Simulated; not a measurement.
Te (P3_221), relaxed with LDA (plane waves, PAW): a = b = 4.2781 Å, c = 5.9276 Å, α = β = 90.00°, γ = 120.00°.

```
Quantity  Value
--------  -----
gap (eV)   none
```

Question: The same phase is relaxed and computed with r²SCAN+D4 in the same code. What are the cell and these values now?

Answer: a = b = 4.517 Å, c = 5.924 Å, α = β = 90.00°, γ = 120.00°.

- gap (eV) = 0.41

Not the usual ambient phase: Te, P3_221 (Te on 3a). Weakly bound layers, chains or molecules computed without a dispersion correction, so cells and soft constants are ill determined: Te, P3_221 (Te on 3a) with LDA. All cells were relaxed under the symmetry of their starts (and spin orders); stability against distortions was not tested throughout. Spin–orbit coupling is left out wherever it is not named.

Potentials: the later of the program's two PAW sets.

The program is a plane-wave DFT code.
